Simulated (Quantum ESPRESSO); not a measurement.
MgAlZnS3Cl, finding a planted mistake in a log

Simulated, not a measurement. The program is pw.x of Quantum ESPRESSO 7.5 (plane-wave density functional theory). The cell is made up: 7 atoms on a zincblende/diamond lattice with one site empty, with randomly drawn elements, strain and displacements, not relaxed. PseudoDojo standard norm-conserving files (v0.5 for PBE, v0.4.1 for LDA and PBEsol) set the functional; there is no spin polarisation, spin-orbit coupling or dispersion term, and the masses in the input are unused placeholders.

Intended input:

```
&control calculation='scf', pseudo_dir='./dojo.nc.sr.pbe.v0_5.standard.upf', outdir='./o', disk_io='low', tprnfor=.true., tstress=.true. /
&system ibrav=0, nat=7, ntyp=5, nbnd=35, ecutwfc=84.00895049, nosym=.true., tot_charge=0,
 occupations='smearing', smearing='fd', degauss=0.0018374661
/
&electrons conv_thr=7.350e-09, electron_maxstep=60, /
ATOMIC_SPECIES
Al 1.0 Al.upf
Cl 1.0 Cl.upf
Mg 1.0 Mg.upf
S 1.0 S.upf
Zn 1.0 Zn.upf
CELL_PARAMETERS angstrom
5.4164 0.0112 -0.0281
0.0112 5.4504 -0.0004
-0.0281 -0.0004 5.5006
ATOMIC_POSITIONS angstrom
Mg -0.0326 -0.0011 0.0231
Al 2.6343 0.0297 2.7821
Zn 2.7122 2.6983 0.0143
S 1.3298 1.3414 1.3586
S 1.2982 4.1138 4.1288
Cl 4.0578 1.4 4.1005
S 4.0594 4.1364 1.3048
K_POINTS automatic
4 4 4 1 1 1
```

The log is shortened where brackets say so; the opening notice, blank lines, dates and the lines on written files are dropped, and the path of the files is cut. It prints rydbergs, bohrs and kilobars, and counts compression as positive stress. Where no state is partly filled, the Fermi energy that it prints is only some level between the filled and the empty states on the mesh, and need not lie in the true gap.

Log of the intended run:

```
     Program PWSCF v.7.5
     Parallel version (MPI & OpenMP), running on       4 processor cores
     Number of MPI processes:                 4
     Threads/MPI process:                     1
     [start-up lines left out]
     bravais-lattice index     =            0
     lattice parameter (alat)  =      10.2357  a.u.
     unit-cell volume          =    1095.8028 (a.u.)^3
     number of atoms/cell      =            7
     number of atomic types    =            5
     number of electrons       =        58.00
     number of Kohn-Sham states=           35
     kinetic-energy cutoff     =      84.0090  Ry
     charge density cutoff     =     336.0358  Ry
     scf convergence threshold =      7.3E-09
     mixing beta               =       0.7000
     number of iterations used =            8  plain     mixing
     Exchange-correlation= PBE
                           (   1   4   3   4   0   0   0)
     [axes and pseudopotential details left out]
   Cartesian axes
     site n.     atom                  positions (alat units)
         1        Mg     tau(   1) = (  -0.0060187  -0.0002031   0.0042648  )
         2        Al     tau(   2) = (   0.4863487   0.0054833   0.5136357  )
         3        Zn     tau(   3) = (   0.5007307   0.4981644   0.0026401  )
         4        S      tau(   4) = (   0.2455098   0.2476514   0.2508269  )
         5        S      tau(   5) = (   0.2396758   0.7594963   0.7622656  )
         6        Cl     tau(   6) = (   0.7491575   0.2584702   0.7570408  )
         7        S      tau(   7) = (   0.7494529   0.7636688   0.2408943  )
     number of k points=    32  Fermi-Dirac smearing, width (Ry)=  0.0018
                       cart. coord. in units 2pi/alat
        k(    1) = (   0.1253875   0.1239736   0.1237381), wk =   0.0625000
        k(    2) = (   0.1266647   0.1239890   0.3699216), wk =   0.0625000
     [further k points left out]
     Dense  grid:   113995 G-vectors     FFT dimensions: (  60,  64,  64)
     Estimated max dynamical RAM per process >     209.98 MB
     Estimated total dynamical RAM >     756.44 MB
     Initial potential from superposition of free atoms
     starting charge      57.9965, renormalised to      58.0000
     Starting wfcs are   35 randomized atomic wfcs
     total cpu time spent up to now is        5.6 secs
     per-process dynamical memory:   146.3 Mb
     Self-consistent Calculation
     iteration #  1     ecut=    84.01 Ry     beta= 0.70
     Davidson diagonalization with overlap
     ethr =  1.00E-02,  avg # of iterations =  4.4
     Threshold (ethr) on eigenvalues was too large:
     Diagonalizing with lowered threshold
     Davidson diagonalization with overlap
     ethr =  8.71E-04,  avg # of iterations =  1.1
     total cpu time spent up to now is       24.7 secs
     total energy              =    -640.65033358 Ry
     estimated scf accuracy    <       0.49259733 Ry
     iteration #  2     ecut=    84.01 Ry     beta= 0.70
     Davidson diagonalization with overlap
     ethr =  8.49E-04,  avg # of iterations =  4.6
     total cpu time spent up to now is       34.9 secs
     total energy              =    -640.77270798 Ry
     estimated scf accuracy    <       0.27550888 Ry
     [iterations 3 to 7 left out]
     iteration #  8     ecut=    84.01 Ry     beta= 0.70
     Davidson diagonalization with overlap
     ethr =  1.27E-09,  avg # of iterations =  2.0
     total cpu time spent up to now is       87.8 secs
     total energy              =    -640.83552274 Ry
     estimated scf accuracy    <       0.00000007 Ry
     iteration #  9     ecut=    84.01 Ry     beta= 0.70
     Davidson diagonalization with overlap
     ethr =  1.15E-10,  avg # of iterations =  2.8
     total cpu time spent up to now is       96.1 secs
     End of self-consistent calculation
     [lines on levels left out]
     the Fermi energy is     5.5272 ev
!    total energy              =    -640.83552276 Ry
     estimated scf accuracy    <          6.7E-09 Ry
     smearing contrib. (-TS)   =      -0.00000000 Ry
     internal energy E=F+TS    =    -640.83552276 Ry
     The total energy is F=E-TS. E is the sum of the following terms:
     one-electron contribution =    -569.77622782 Ry
     hartree contribution      =     293.77608904 Ry
     xc contribution           =     -90.83960180 Ry
     ewald contribution        =    -273.99578218 Ry
     convergence has been achieved in   9 iterations
     Forces acting on atoms (cartesian axes, Ry/au):
     atom    1 type  3   force =     0.02100255   -0.01005658    0.00366048
     atom    2 type  1   force =    -0.02360119   -0.04518705   -0.04650165
     atom    3 type  5   force =    -0.03301461    0.03760556    0.02939753
     atom    4 type  4   force =     0.04200885    0.02016302    0.03872261
     atom    5 type  4   force =     0.04682265   -0.00015902   -0.04074453
     atom    6 type  2   force =    -0.01249375    0.00289661   -0.04066465
     atom    7 type  4   force =    -0.04072450   -0.00526255    0.05613021
     Total force =     0.151206     Total SCF correction =     0.000237
     Computing stress (Cartesian axis) and pressure
          total   stress  (Ry/bohr**3)                   (kbar)     P=       -3.75
   0.00002714  -0.00000472   0.00005283            3.99       -0.69        7.77
  -0.00000472  -0.00002067   0.00007241           -0.69       -3.04       10.65
   0.00005283   0.00007241  -0.00008305            7.77       10.65      -12.22
     init_run     :      5.08s CPU      5.26s WALL (       1 calls)
     electrons    :     89.85s CPU     90.51s WALL (       1 calls)
     forces       :      1.62s CPU      1.63s WALL (       1 calls)
     stress       :      5.05s CPU      5.06s WALL (       1 calls)
     [timing details left out]
     PWSCF        :   1m41.97s CPU   1m42.89s WALL
     JOB DONE.
```

A second run was made from an input with one planted mistake. Its log:

```
     Program PWSCF v.7.5
     Parallel version (MPI & OpenMP), running on       4 processor cores
     Number of MPI processes:                 4
     Threads/MPI process:                     1
     [start-up lines left out]
     bravais-lattice index     =            0
     lattice parameter (alat)  =      10.2357  a.u.
     unit-cell volume          =    1095.8028 (a.u.)^3
     number of atoms/cell      =            7
     number of atomic types    =            5
     number of electrons       =        58.00
     number of Kohn-Sham states=           35
     kinetic-energy cutoff     =      84.0090  Ry
     charge density cutoff     =     336.0358  Ry
     scf convergence threshold =      7.3E-09
     mixing beta               =       0.7000
     number of iterations used =            8  plain     mixing
     Exchange-correlation= PBE
                           (   1   4   3   4   0   0   0)
     [axes and pseudopotential details left out]
   Cartesian axes
     site n.     atom                  positions (alat units)
         1        Mg     tau(   1) = (  -0.0060187  -0.0002031   0.0042648  )
         2        S      tau(   2) = (   0.4863487   0.0054833   0.5136357  )
         3        Zn     tau(   3) = (   0.5007307   0.4981644   0.0026401  )
         4        Al     tau(   4) = (   0.2455098   0.2476514   0.2508269  )
         5        S      tau(   5) = (   0.2396758   0.7594963   0.7622656  )
         6        Cl     tau(   6) = (   0.7491575   0.2584702   0.7570408  )
         7        S      tau(   7) = (   0.7494529   0.7636688   0.2408943  )
     number of k points=    32  Fermi-Dirac smearing, width (Ry)=  0.0018
                       cart. coord. in units 2pi/alat
        k(    1) = (   0.1253875   0.1239736   0.1237381), wk =   0.0625000
        k(    2) = (   0.1266647   0.1239890   0.3699216), wk =   0.0625000
     [further k points left out]
     Dense  grid:   113995 G-vectors     FFT dimensions: (  60,  64,  64)
     Estimated max dynamical RAM per process >     209.98 MB
     Estimated total dynamical RAM >     756.44 MB
     Initial potential from superposition of free atoms
     starting charge      57.9965, renormalised to      58.0000
     Starting wfcs are   35 randomized atomic wfcs
     total cpu time spent up to now is        4.8 secs
     per-process dynamical memory:   146.3 Mb
     Self-consistent Calculation
     iteration #  1     ecut=    84.01 Ry     beta= 0.70
     Davidson diagonalization with overlap
     ethr =  1.00E-02,  avg # of iterations =  5.8
     Threshold (ethr) on eigenvalues was too large:
     Diagonalizing with lowered threshold
     Davidson diagonalization with overlap
     ethr =  5.06E-04,  avg # of iterations =  3.4
     total cpu time spent up to now is       21.4 secs
     total energy              =    -640.16998010 Ry
     estimated scf accuracy    <       0.29004298 Ry
     iteration #  2     ecut=    84.01 Ry     beta= 0.70
     Davidson diagonalization with overlap
     ethr =  5.00E-04,  avg # of iterations =  5.3
     total cpu time spent up to now is       31.0 secs
     total energy              =    -640.17475075 Ry
     estimated scf accuracy    <       0.50302188 Ry
     [iterations 3 to 9 left out]
     iteration # 10     ecut=    84.01 Ry     beta= 0.70
     Davidson diagonalization with overlap
     ethr =  5.44E-10,  avg # of iterations =  4.1
     total cpu time spent up to now is       91.5 secs
     total energy              =    -640.28686639 Ry
     estimated scf accuracy    <       0.00000003 Ry
     iteration # 11     ecut=    84.01 Ry     beta= 0.70
     Davidson diagonalization with overlap
     ethr =  5.71E-11,  avg # of iterations =  2.0
     total cpu time spent up to now is       98.2 secs
     End of self-consistent calculation
     [lines on levels left out]
     the Fermi energy is     5.1931 ev
!    total energy              =    -640.28686640 Ry
     estimated scf accuracy    <          4.2E-09 Ry
     smearing contrib. (-TS)   =      -0.00055547 Ry
     internal energy E=F+TS    =    -640.28631092 Ry
     The total energy is F=E-TS. E is the sum of the following terms:
     one-electron contribution =    -563.47964856 Ry
     hartree contribution      =     290.77203580 Ry
     xc contribution           =     -90.62872335 Ry
     ewald contribution        =    -276.94997482 Ry
     convergence has been achieved in  11 iterations
     Forces acting on atoms (cartesian axes, Ry/au):
     atom    1 type  3   force =    -0.05607930   -0.04033921   -0.06091834
     atom    2 type  4   force =    -0.07171034   -0.06712049   -0.05272839
     atom    3 type  5   force =     0.01500137    0.05331450   -0.01148465
     atom    4 type  1   force =     0.04903842    0.02983628    0.08978405
     atom    5 type  4   force =     0.01613506   -0.01456013   -0.01818576
     atom    6 type  2   force =     0.05958576    0.07348885    0.04571784
     atom    7 type  4   force =    -0.01197096   -0.03461980    0.00781524
     Total force =     0.220712     Total SCF correction =     0.000214
     Computing stress (Cartesian axis) and pressure
          total   stress  (Ry/bohr**3)                   (kbar)     P=       68.08
   0.00051111   0.00043895   0.00019939           75.19       64.57       29.33
   0.00043895   0.00036038   0.00025965           64.57       53.01       38.20
   0.00019939   0.00025965   0.00051699           29.33       38.20       76.05
     init_run     :      3.65s CPU      3.81s WALL (       1 calls)
     electrons    :     92.39s CPU     93.48s WALL (       1 calls)
     forces       :      1.32s CPU      1.32s WALL (       1 calls)
     stress       :      4.65s CPU      4.65s WALL (       1 calls)
     [timing details left out]
     PWSCF        :   1m43.02s CPU   1m44.32s WALL
     JOB DONE.
```

Question: what was wrong in the second input?

Answer: two atoms have their elements exchanged. The input lines that differ, file-writing options aside:

```
- Al 2.6343 0.0297 2.7821
+ S 2.6343 0.0297 2.7821
- S 1.3298 1.3414 1.3586
+ Al 1.3298 1.3414 1.3586
```

```
                                            intended run  run with the mistake
                          free energy (eV)     -8719.011             -8711.547
                    smearing term -TS (eV)        0.0000               -0.0076
                            pressure (GPa)         -0.38                  6.81
            largest force component (eV/Å)         1.443                 2.308
largest change of a force component (eV/Å)                               2.221
                                iterations             9                    11
```

For scale, a rerun of the intended cell at 1437 eV and a 6 x 6 x 6 mesh moved values by no more than 0.002 eV in energy, 0.02 GPa in stress and 0.005 eV/Å in force.